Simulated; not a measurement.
SrBrF (P4/nmm) from a database structure, relaxed with r2SCAN, was run in a PAW code under altered settings. All numbers are computed, without spin polarisation but where a row says otherwise.

```
CELL_PARAMETERS angstrom
4.21770 0.00000 0.00000
0.00000 4.21770 0.00000
0.00000 0.00000 7.40667
ATOMIC_POSITIONS crystal
Sr 0.00000 0.50000 0.81639
Sr 0.50000 0.00000 0.18361
Br 0.50000 0.00000 0.65002
Br 0.00000 0.50000 0.34998
F 0.50000 0.50000 0.00000
F 0.00000 0.00000 0.00000
```

The base run's other keys:
```yaml
kpoints:
  mp_grid: { grid: [4, 4, 2] }
hamiltonian:
  xc: pbe
scf:
  occupations: { method: fixed }
  n_extra_bands: 5
```

It takes 6 iterations with 2541 plane waves at 420 eV and 12 k points, and leaves a mean stress of +1.49 GPa. The gap over this mesh is 5.174 eV. It ran on 4 threads of Arm Neoverse N1, with other jobs on the host.

Outcomes, with energy and stress as changes against the base:
```csv
setting,outcome,ΔF (meV/atom),Δ mean stress (GPa),gap on the mesh (eV),iterations,wall time
"kpoints.mp_grid.grid: [3, 3, 3]",converged,+1.6,+0.03,5.172,6,1 s
scf.occupations: gaussian 0.2,converged,0.0,0.00,5.174,6,1.7 s
scf.occupations: cold 0.001,converged,0.0,0.00,5.174,6,1.7 s
basis.xc_grid: 1,converged,0.0,0.00,5.174,6,1.6 s
hamiltonian.xc: pbesol,converged,–,-2.94,4.963,6,1.8 s
scf.occupations: methfessel_paxton 0.001,converged,0.0,0.00,5.174,6,1.7 s
basis.ecutwfc: 900,converged,-2.5,0.00,5.174,6,4.7 s
scf.occupations: methfessel_paxton 0.5,converged,0.0,0.00,5.174,6,1.7 s
scf.mixing.ndim: 2,converged,0.0,0.00,5.174,7,1.8 s
scf.occupations: cold 0.5,converged,0.0,0.00,5.174,6,1.7 s
basis.ecutwfc: 300,"converged, warned",+221,-0.07,5.180,7,1.2 s
scf.max_iter: 2,not converged,–,–,–,2,1.3 s
```
A dash marks a value that wasn't obtained or can't be compared. Stress is positive in compression. The base took 1.7 s.

- kpoints.mp_grid.grid: [3, 3, 3]. The free energy moves by +1.6 meV an atom, the mean stress by +0.03 GPa and the gap on the mesh by -0.002 eV (to 5.172). 
- hamiltonian.xc: pbesol. The mean stress moves by -2.94 GPa and the gap on the mesh by -0.211 eV (to 4.963). It's another functional on the same cell, so totals aren't comparable.
- basis.ecutwfc: 900. 8121 plane waves in place of 2541. The free energy moves by -2.5 meV an atom, the mean stress by 0.00 GPa and the gap on the mesh by -0.001 eV (to 5.174). The base cutoff was converged to that degree.
- basis.ecutwfc: 300. 1545 plane waves in place of 2541. The free energy moves by +221 meV an atom, the mean stress by -0.07 GPa and the gap on the mesh by +0.006 eV (to 5.180). The basis is too small: these are errors of the cutoff. Warned: cutoff below recommended.
- scf.max_iter: 2. No converged result was reached. It stopped after 2 iterations; the base needs 6. Nothing that it printed is a property of the solid. Error: did not converge after 2 iterations: dr2 = 8.98e-5 (threshold 1.00e-7), under the density mixer `msr1`, which `scf.mixing.algorithm: auto` chose by the deck's other keys (type `scf.mixing.algorithm: msr1` to keep it) […]

Within 1 meV an atom, 0.1 GPa and 0.005 eV of the base stay: scf.occupations: gaussian 0.2; scf.occupations: cold 0.001; basis.xc_grid: 1; scf.occupations: methfessel_paxton 0.001; scf.occupations: methfessel_paxton 0.5; scf.mixing.ndim: 2; scf.occupations: cold 0.5.

Spin-orbit coupling is left out.
